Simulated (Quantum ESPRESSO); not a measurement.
LiNO3: field gradients at the nuclei

```
LiNO3
1.0
    2.32750     1.34378     4.94517
   -2.32750     1.34378     4.94517
    0.00000    -2.68757     4.94517
Li N O
2 2 6
Direct
  0.00000   0.00000   0.00000
  0.50000   0.50000   0.50000
  0.25000   0.25000   0.25000
  0.75000   0.75000   0.75000
  0.52023   0.97977   0.25000
  0.47977   0.02023   0.75000
  0.25000   0.52023   0.97977
  0.75000   0.47977   0.02023
  0.97977   0.25000   0.52023
  0.02023   0.75000   0.47977
```
The geometry is a computed Materials Project entry, not a measured one. It is LiNO3 in R-3c; whether this form has been observed was not checked. Stability against distortions was not tested.

Principal values are ordered |Vxx| ≤ |Vyy| ≤ |Vzz|, η = (Vxx − Vyy)/Vzz, and C_Q = eQVzz/h is given by its size. Cores are frozen. Against all-electron runs on small test molecules, this scheme's |Vzz| missed by under 1 % on N, −2 to +6 % on O. Static lattice: thermal averaging is not included.

Quadrupole moments taken as inputs (sizes, barn, from the tables of PySCF and pymatgen): ⁷Li 0.0401, ¹⁴N 0.0204, ¹⁷O 0.0256.

What do the calculations give at each independent site (field gradients by the PAW reconstruction of the field gradient on a scalar-relativistic PBE ground state (a modified build of Quantum ESPRESSO, JTH datasets), 25 Ha, k-mesh 6×6×6 through Γ)?


```json
[
 {"site": "Li (atoms 1, 2)", "site symmetry": "-3", "Vzz (a.u.)": "under 0.02", "η_Q": "–", "∣C_Q∣ (MHz)": "under 0.19 (⁷Li)"},
 {"site": "N (atoms 3, 4)", "site symmetry": "32", "Vzz (a.u.)": "-0.049", "η_Q": "0.00", "∣C_Q∣ (MHz)": "0.23 (¹⁴N)"},
 {"site": "O (atoms 5, 6, 7, 8, 9, 10)", "site symmetry": "2", "Vzz (a.u.)": "2.205", "η_Q": "0.83", "∣C_Q∣ (MHz)": "13.3 (¹⁷O)"}
]
```
